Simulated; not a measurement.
Sr (fcc (Cu type)), relaxed and computed with several functionals (plane waves, PAW). Much of their spread follows the volume that each gives.

```tsv
functional	V (Å³/atom)	K_Hill (GPa)
PBE+D3(BJ)	52.11	12.7
r²SCAN	56.72	?
PBE	54.73	12.0
LDA	48.36	14.0
PBEsol	51.85	12.6
```

### Question
Fit a straight line to ln K against ln V and predict the withheld value.

### Answer
Least squares on the 4 shown rows: ln K = -1.26 × ln V + (7.521), with a scatter of 1 %. For r²SCAN this gives 11.4. The run itself gave 12.1, outside the scatter: the line misses something about this case.

All cells were relaxed under the symmetry of their starts (and spin orders); stability against distortions was not tested throughout. Scalar-relativistic: spin–orbit coupling is off unless named, which matters more the heavier the elements.

Potentials: the later of the program's two PAW sets.

The program is a plane-wave DFT code.
